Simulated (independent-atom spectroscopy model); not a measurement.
**X-ray reflectivity of Nb / SrTiO₃**

Simulated: specular X-ray reflectivity by Parratt recursion with Névot-Croce roughness and Henke factors; no beam divergence or background; θ is the grazing angle of incidence, not 2θ. Photon energy 8047.8 eV; layers from the top.

| layer | density (g/cm³) | thickness (nm) | roughness of its top (nm) |
| --- | --- | --- | --- |
| Nb | 7.31 | 1.66 | 0.49 |
| SrTiO₃ | 5.12 | substrate | 0.2 |

```tsv
θ (°)	log₁₀ R
0.1	-0.02
0.15	-0.02
0.2	-0.04
0.25	-0.06
0.3	-0.13
0.35	-0.79
0.4	-1.19
0.45	-1.46
0.5	-1.68
0.55	-1.86
0.6	-2.02
0.65	-2.16
0.7	-2.28
0.75	-2.40
0.8	-2.51
0.85	-2.61
0.9	-2.71
0.95	-2.81
1	-2.90
1.05	-2.99
1.1	-3.08
1.15	-3.16
1.2	-3.25
1.25	-3.34
1.3	-3.42
1.35	-3.51
1.4	-3.59
1.45	-3.68
1.5	-3.77
1.55	-3.86
1.6	-3.95
1.65	-4.05
1.7	-4.14
1.75	-4.24
1.8	-4.34
1.85	-4.45
1.9	-4.55
1.95	-4.66
2	-4.78
2.05	-4.90
2.1	-5.03
2.15	-5.16
2.2	-5.30
2.25	-5.46
2.3	-5.62
2.35	-5.80
2.4	-6.00
2.45	-6.22
2.5	-6.48
2.55	-6.79
2.6	-7.18
2.65	-7.58
2.7	-7.65
2.75	-7.37
2.8	-7.12
2.85	-6.93
2.9	-6.80
2.95	-6.70
3	-6.63
3.05	-6.57
```

The reflectivity stays below one half from 0.35° on. Away from its ends the grid shows 1 minimum deeper than 0.02 in log₁₀ R, and log₁₀ R is -6.6 at 3.05°.
